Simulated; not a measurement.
**Cs2ZrI6 in 5 trial structures**

Cs2ZrI6 was placed in 5 structures, taken from a database of computed structures, borrowed from other compounds or built from prototypes, and relaxed with PBEsol and then r2SCAN+rVV10, symmetry kept. Energies are static, from a final single point; gaps are the least over its mesh and special points. Computed values for non-magnetic cells; some structures come from databases, others from prototypes and may be hypothetical.

| start | ends in | volume (Å³/atom) | energy, r2SCAN+rVV10 (meV/atom) | gap, r2SCAN+rVV10 (eV) | shaken (PBEsol) |
| --- | --- | --- | --- | --- | --- |
| K2ReF6 type (No. 164) | P-3m1 | 42.96 | 19 | 2.04 | not tested |
| K2TiF6 type (No. 164) | P-3m1 | 42.93 | 19 | 2.03 | not tested |
| V2ZnO6 type (No. 5) | C2/m | 43.82 | 181 | 0.04 | not tested |
| Ba2SrI6 type (No. 189) | P-62m | 39.61 | 262 | 0.77 | not tested |
| database cell Fm-3m (9 atoms) | Fm-3m | 43.43 | 0 | 2.01 | not tested |

Energies count from the lowest cell; the last column tells what a randomly displaced small cell does when relaxed without symmetry, which tests only the distortions that fit it.

Of the symmetric cells the lowest is the one started from database cell Fm-3m (9 atoms), which ends in Fm-3m (No. 225), 19 meV an atom below the next (K2TiF6 type (No. 164)). Other structures, not tried here, could lie lower.

The start from K2ReF6 type (No. 164) relaxes into the same structure as K2TiF6 type (No. 164).

The cells in order of energy (the first three):
- database cell Fm-3m (9 atoms): Fm-3m, 43.43 Å³ an atom. Around Cs lie 12 I at 4.10 Å; around Zr lie 6 I at 2.86 Å; around I lie 1 Zr at 2.86 Å and 4 Cs at 4.10 Å.
- K2TiF6 type (No. 164): P-3m1, 42.93 Å³ an atom. Cs has 12 I at 4.03–4.19 Å; Zr has 6 I at 2.86 Å; I has 1 Zr at 2.86 Å and 4 Cs at 4.03–4.19 Å.
- V2ZnO6 type (No. 5): C2/m, 43.82 Å³ an atom. Around Cs lie 8 I at 3.77–4.02 Å; around Zr lie 6 I at 2.79–2.93 Å; around I lie 5 Cs at 3.77–3.97 Å and 2 I at 3.95–3.96 Å; around I lie 1 Zr at 2.79 Å and 5 I at 3.81–4.06 Å and 2 Cs at 4.02 Å; around I lie 2 Zr at 2.93 Å and 8 I at 3.81–4.06 Å and 1 Cs at 3.96 Å.

The lowest symmetric cell:
```
Cs Zr I
1.0
     0.00000    5.80339    5.80339
     5.80339    0.00000    5.80339
     5.80339    5.80339    0.00000
Cs Zr I
2 1 6
Direct
  0.25000 0.25000 0.25000
  0.75000 0.75000 0.75000
  0.00000 0.00000 0.00000
  0.75318 0.24682 0.24682
  0.24682 0.75318 0.75318
  0.24682 0.75318 0.24682
  0.75318 0.24682 0.75318
  0.24682 0.24682 0.75318
  0.75318 0.75318 0.24682
```

No spin-orbit coupling is included; it can move band edges with weight on the heavy atoms by tenths of an eV.

Wall time of the runs with 9 atoms in the input: r2SCAN+rVV10 single point (5 runs), 20 to 76 s each; PBEsol relaxation (5 runs), 16 s to 5.2 min each; r2SCAN+rVV10 relaxation (5 runs), 53 s to 6.8 min each. They ran on 4 threads of various Arm Neoverse and Intel Xeon processors. Launch command: `dft run input.yaml --threads 4 --pin off --max-ram 4608MiB --backend cpu --events-out ev --progress --plain --runs-dir out`. Each time covers all that its run computed. The hosts were shared, and the program was a development build.
